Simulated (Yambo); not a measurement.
Yambo run on a free-standing MoS₂ bilayer (symmetry P-3m1, slab cell 28.4 Å high). The wavefunctions are PBE (pw.x of Quantum ESPRESSO, ONCV potentials, no spin-orbit coupling) ones on a 6×6×1 mesh (26 occupied bands); a = b = 3.1555 Å, c = 28.4000 Å, α = β = 90.00°, γ = 120.00°.

Yambo input:

```
rim_cut
gw0
dyson
el_el_corr
HF_and_locXC
ppa
em1d
rim_w
RandQpts= 1000000
RandGvec= 2 Ry
CUTGeo= "slab z"
EXXRLvcs= 80 Ry
VXCRLvcs= 320 Ry
Chimod= "HARTREE"
% BndsRnXp
 3 | 172 |
%
NGsBlkXp= 6 Ry
% LongDrXp
 1.0 | 1.0 | 0.0 |
%
RandGvecW= 1000 mRy
PPAPntXp= 27.2114 eV
% GbndRnge
 1 | 172 |
%
GTermKind= "none"
DysSolver= "n"
ExtendOut
% QPkrange
 1 | 1 | 26 | 26 |
 7 | 7 | 26 | 27 |
%
```

k points by index: 1 = Γ, 7 = K.

Table of the .qp output:

```
#    K-point    Band    Eo [eV]    E [eV]    E-Eo [eV]    Vxc [eV]    Vnlxc [eV]    Sc|Eo [eV]    Sc|E [eV]    dSc/dw|Eo [eV]    Re(Z)    Im(Z)
#
    1    26    0.000000    0.331663    0.331663    -15.98665    -16.75366    1.214593    1.098671    -9.515484    0.740899    -0.003122
    7    26    -0.513033    -0.098405    0.414629    -16.37485    -16.81994    1.004671    0.859718    -9.516366    0.740882    -0.003063
    7    27    1.242780    2.242559    0.999779    -17.64361    -13.45770    -2.830758    -3.186128    -9.669267    0.737809    -0.003210
```
(The two width columns are left out.) Convergence of these settings isn't established.

Geometry relaxed with PBE+D3(BJ).
